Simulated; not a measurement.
# TlS: balancing the decomposition

Theory: DFT PBE, scalar-relativistic, plane waves, PAW. Settings: cutoff 420 eV, Γ-centred meshes spaced at most about 0.3 Å⁻¹, and about 0.25 Å⁻¹ or finer for metals (2π included), Gaussian smearing. No spin polarisation.

Formation energies are uncorrected and refer to the elements' standard structures at the same level.

Temperature and zero-point effects are left out. No dispersion correction is applied, so the spacing and binding between layers, chains or molecules are poorly described (TlS P4mm, Tl2S R3). Spin–orbit coupling, which can matter for Tl, is left out. In TlS P4mm an odd number of electrons in the primitive cell allows no gap without spin; a larger cell or a magnetic state could open one. The reference form of S is held partly by dispersion forces, which this level lacks.

A trial structure of TlS (reached from: random cell; relaxed: space group P4mm (No. 99), a = 3.685 Å, c = 3.723 Å) has a formation energy of 0.042 eV/atom. At its composition the lowest mixture among the elements and 4 reference phases computed alike (others may be missing) consists of these:

```json
{"phase": "S (solid)", "source": "element", "ΔE_f (eV/atom)": "-0.001"}
{"phase": "Tl2S (R3)", "source": "Materials Project", "ΔE_f (eV/atom)": "-0.353"}
```

The lowest database cell of S (-0.001) lies slightly below the reference, hence the non-zero entry.

Task: Write the balanced decomposition and find its energy per atom, per formula unit and per mole of formula units.

Result: Balancing Tl and S gives 2 TlS → S + Tl2S. The left side holds 4 atoms, and the products take 1/4 (S) and 3/4 (Tl2S) of them. The mixture therefore lies at 1/4 × (-0.001) + 3/4 × (-0.353) = -0.265 eV/atom. The reaction energy is -0.265 − (0.042) = -0.307 eV/atom. Times 2 atoms that is -0.614 eV per TlS, and times 96.485 it is -59 kJ per mole of TlS. Decomposition is downhill, so the trial structure is unstable against this mixture.
